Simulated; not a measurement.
Consider the following.

TePb:
```xyz
2
Lattice="0.0000 3.2214 3.2214 3.2214 0.0000 3.2214 3.2214 3.2214 0.0000" Properties=species:S:1:pos:R:3 pbc="T T T"
Te     0.0000     0.0000     0.0000
Pb     3.2214     3.2214     3.2214
```

This is the PBEsol-relaxed structure.

All from PBEsol in a plane-wave PAW code, unless another level is named. Estimate the electronic dielectric constant ε∞ (DFPT).

30.4.

Predict the Born charges (a third of the trace).

Te -5.89, Pb +5.89 e.

Space group Fm-3m (rock salt). The PBEsol relaxation kept the symmetry of its start. Spin–orbit coupling is left out wherever it is not named.

Potentials: the later of the program's two PAW sets.
